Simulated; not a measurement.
Starting cell, hypothetical SnSe (zinc blende):

```xyz
4
Lattice="0.0000 6.7786 6.7786 3.3893 0.0000 3.3893 3.3893 3.3893 0.0000" Properties=species:S:1:pos:R:3 pbc="T T T"
Se     5.0839     5.0839     5.0839
Se     5.0839     8.4732     8.4732
Sn     0.0000     0.0000     0.0000
Sn     3.3893     3.3893     6.7786
```

A phonon eigenvector at L = (0.5, 0.0, 0.0) is frozen into this cell: atom i moves by Q times the vector below, so Q is the largest atomic displacement, in Å. The cell is held. (q is in reciprocal vectors of the primitive cell; the cell shown is doubled to hold the pattern.)

```json
[
 {"atom": "Se1", "x": "0.528", "y": "-0.528", "z": "-0.528"},
 {"atom": "Se2", "x": "-0.528", "y": "0.528", "z": "0.528"},
 {"atom": "Sn3", "x": "-0.577", "y": "0.577", "z": "0.577"},
 {"atom": "Sn4", "x": "0.577", "y": "-0.577", "z": "-0.577"}
]
```

Computed with PBE (plane waves to 420 eV, PAW, scalar-relativistic). k mesh 6×12×12 (Γ-centred), Fermi-Dirac smearing 0.05 eV. The energy includes the smearing's −TS. As the smearing reaches across the gap at some points, energies and forces of such displacements shift with the k mesh and the smearing. SnSe was placed on the zincblende prototype; in this space group it isn't among the measured cells at hand, so it is a hypothetical phase, unless it forms under other conditions; the measured ambient cells at hand have space group No. 62. SnSe was relaxed with its symmetry unable to fall. ΔE is measured from the undisplaced structure.

```json
[
 {"Q (Å)": "-0.100", "ΔE (eV/cell)": "0.109"},
 {"Q (Å)": "-0.067", "ΔE (eV/cell)": "0.048"},
 {"Q (Å)": "-0.033", "ΔE (eV/cell)": "0.012"},
 {"Q (Å)": "0.000", "ΔE (eV/cell)": "0.000"},
 {"Q (Å)": "0.033", "ΔE (eV/cell)": "0.012"},
 {"Q (Å)": "0.067", "ΔE (eV/cell)": "0.048"},
 {"Q (Å)": "0.100", "ΔE (eV/cell)": "0.109"}
]
```

Task: Which DFPT wavenumber at L = (0.5, 0.0, 0.0) belongs to this mode?
A) 105 cm⁻¹
B) 83 cm⁻¹
C) 126 cm⁻¹

Result: C, 126 cm⁻¹. The curvature of the scan gives 126 cm⁻¹

(For displaced atoms, the force is minus the slope of the energy, and its curvature is a force constant, which sets phonon frequencies.)
